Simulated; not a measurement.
# Computed properties of Y$_{5}$Co$_{4}$Ge$_{10}$

Y5Co4Ge10:
```
CELL_PARAMETERS angstrom
     12.71082     0.00000     0.00000
      0.00000    12.71082     0.00000
      0.00000     0.00000     4.16821
ATOMIC_POSITIONS crystal
  Y  0.60991 0.10991 0.50000
  Y  0.39009 0.89009 0.50000
  Y  0.89009 0.60991 0.50000
  Y  0.10991 0.39009 0.50000
  Y  0.17778 0.67778 0.50000
  Y  0.82222 0.32222 0.50000
  Y  0.32222 0.17778 0.50000
  Y  0.67778 0.82222 0.50000
  Y  0.00000 0.00000 0.00000
  Y  0.50000 0.50000 0.00000
  Co 0.24372 0.02585 0.00000
  Co 0.75628 0.97415 0.00000
  Co 0.97415 0.24372 0.00000
  Co 0.02585 0.75628 0.00000
  Co 0.74372 0.47415 0.00000
  Co 0.25628 0.52585 0.00000
  Co 0.47415 0.25628 0.00000
  Co 0.52585 0.74372 0.00000
  Ge 0.06983 0.56983 0.00000
  Ge 0.93017 0.43017 0.00000
  Ge 0.43017 0.06983 0.00000
  Ge 0.56983 0.93017 0.00000
  Ge 0.15377 0.19973 0.00000
  Ge 0.84623 0.80027 0.00000
  Ge 0.80027 0.15377 0.00000
  Ge 0.19973 0.84623 0.00000
  Ge 0.65377 0.30027 0.00000
  Ge 0.34623 0.69973 0.00000
  Ge 0.30027 0.34623 0.00000
  Ge 0.69973 0.65377 0.00000
  Ge 0.16686 0.00316 0.50000
  Ge 0.83314 0.99684 0.50000
  Ge 0.99684 0.16686 0.50000
  Ge 0.00316 0.83314 0.50000
  Ge 0.66686 0.49684 0.50000
  Ge 0.33314 0.50316 0.50000
  Ge 0.49684 0.33314 0.50000
  Ge 0.50316 0.66686 0.50000
```

Space group P4/mbm (No. 127); conventional cell a = b = 12.711 Å, c = 4.168 Å, α = β = γ = 90.00°.

Method: the unnamed program at the r²SCAN level (PAW). Geometry: relaxed at this level of theory. Other levels are named where they apply.

Cell and energy:

| Property | Value |
|---|---|
| Volume per atom | 17.72 Å³ |
| Density | 6.94 g/cm³ |
| Formation energy from the elements (no fitted shifts) | -62 kJ/mol of atoms |

Electronic structure:

| Item | Value |
|---|---|
| Electronic character | metallic (no gap) |
| Density of states at the Fermi level | 0.46 states/eV per atom (mean over ±0.08 eV) |

The workflow started from a Materials Project entry (that database holds measured and hypothetical structures alike); the Crystallography Open Database copy checked does not list it. Its standing as an ambient phase is unchecked. The cell was relaxed with r²SCAN under the symmetry of its start; its stability against distortions is not shown here. The run is not spin-polarised. The references are the lowest solids computed at this level, not always the standard phases. Spin–orbit coupling is left out wherever it is not named.

Potentials: the later of the program's two PAW sets.
